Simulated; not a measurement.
A starting guess for Si:

```
CELL_PARAMETERS angstrom
      1.92000     1.10851    15.67673
     -1.92000     1.10851    15.67673
      0.00000    -2.21703    15.67673
ATOMIC_POSITIONS crystal
  Si 0.57500 0.57500 0.57500
  Si 0.62500 0.62500 0.62500
  Si 0.97500 0.97500 0.97500
  Si 0.02500 0.02500 0.02500
  Si 0.37500 0.37500 0.37500
  Si 0.42500 0.42500 0.42500
  Si 0.10833 0.10833 0.10833
  Si 0.15833 0.15833 0.15833
  Si 0.84167 0.84167 0.84167
  Si 0.89167 0.89167 0.89167
```

**Question.** What pressure and largest force component does r²SCAN in a plane-wave PAW code find here?

**Answer.** 0.7 GPa and 0.14 eV/Å.

**Question.** Cell and atoms are relaxed under the start's symmetry. What changes?

**Answer.** The volume grows by 0.7 % and the energy changes by -1 meV/atom; space group R-3m. Structure at the end of this first relaxation, on a coarse k-mesh:
```
CELL_PARAMETERS angstrom
      1.92143     1.10934    15.75961
     -1.92143     1.10934    15.75961
      0.00000    -2.21868    15.75961
ATOMIC_POSITIONS crystal
  Si 0.57485 0.57485 0.57485
  Si 0.62506 0.62506 0.62506
  Si 0.97512 0.97512 0.97512
  Si 0.02488 0.02488 0.02488
  Si 0.37494 0.37494 0.37494
  Si 0.42515 0.42515 0.42515
  Si 0.10856 0.10856 0.10856
  Si 0.15835 0.15835 0.15835
  Si 0.84165 0.84165 0.84165
  Si 0.89144 0.89144 0.89144
```

The start of the workflow was typed in or built on a structure type; neither database checked (COD, Materials Project) lists it. It is not the phase usual at ambient conditions (space group No. 227). The r²SCAN relaxation kept the symmetry of its start; whether a distortion lowers the energy is not shown.

Potentials: the later of the program's two PAW sets.
